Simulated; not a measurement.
Formation energy of AcB in the WC-type structure

The computed numbers are results of PBEsol, scalar-relativistic (no spin polarisation) in a plane-wave PAW code at 600 eV, 10×10×10 k-mesh, Gaussian smearing of 0.05 eV. The datasets are the program's generated set soft_2.

The cell came from substitution into a structure type; whether the compound takes it is for experiment to say.

The structure is hexagonal, space group P-6m2 (No. 187). Conventional cell: a = 4.041 Å, b = 4.041 Å, c = 3.389 Å, α = 90.00°, β = 90.00°, γ = 120.00°. Ac (site symmetry -6m2) has 6 B at 2.88 Å as nearest neighbours. Around B (site symmetry -6m2) lie 6 Ac at 2.88 Å. (Shells end 15 % past the nearest neighbour.)

The elements were computed in their standard states with the same datasets, cutoff and functional (metals past bismuth relaxed, though not below 94.5 % of their measured volumes, the rest of the way estimated from pressure and bulk modulus). Absolute energies hang on the potentials; compare differences alone.

Energy of the relaxed cell (2 atoms, smearing extrapolated to zero): -16009.562 eV. Elements, in eV/atom: Ac -15858.377, B -152.670.

Q: What is the formation energy?

A: [-16009.562 − (1 × -15858.377 + 1 × -152.670)] / 2 = 0.74 eV/atom, or 72 kJ per mole of atoms.

The value is for 0 K, without zero-point energy. A positive value means that this structure is unstable even against the elements at this level.

The equation of state has an unusual shape (B0′ outside 2.8 to 7.5), so B0 is less sure. Spin–orbit coupling, which matters for such heavy elements, is left out.

Wall-clock times with 2 atoms in the input, where recorded: PBEsol fixed-volume relaxation (4 runs), 6.3 to 7.5 s each; PBEsol single point, 14 s. They ran on 4 threads of Arm Neoverse V2. Launch command: `dft run input.yaml --threads 4 --pin off --max-ram 4096MiB --backend cpu --events-out ev --progress --plain --runs-dir out`. Each time covers all that its run computed. The hosts were shared, and the program was a development build.
